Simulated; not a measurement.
With the unnamed program at the PBEsol level (PAW), SrHfO3 in the tetragonal phase (I4/mcm; Sr on 4b, Hf on 4c, O on 8h, O on 4a) relaxes to a = 5.714 Å, c = 8.271 Å. Hf has 6 nearest neighbours from 2.07 Å (octahedral). Against the elements it lies at -3.38 eV/atom, with no fitted shifts.

The Kohn–Sham gap is 4.09 eV (smallest direct gap 4.09 eV). The valence maximum lies on the Γ–M line, 15 % of the way from Γ and the conduction minimum at Γ. HSE06 on the same cell gives 5.78 eV. Gap from PBEsol with spin–orbit coupling: 3.95 eV.

An equation-of-state fit gives a bulk modulus of 159 GPa. Perturbation theory gives ε∞ = 4.44 (xx = yy), 4.58 (zz). Born charges are Sr +2.53, Hf +5.70, O -2.75 to -2.73 e.

The first step of the workflow began from a Materials Project structure, measured or hypothetical; the Crystallography Open Database copy checked does not list it. COD files the formula under space group No. 62, 63, 221. Its standing as an ambient phase is unchecked. The PBEsol relaxation kept the symmetry of its start; whether a distortion lowers the energy is not shown. The run is not spin-polarised. The references are the lowest solids computed at this level, not always the standard phases (solids in place of the gases). Spin–orbit coupling is left out wherever it is not named.

Potentials: the later of the program's two PAW sets.
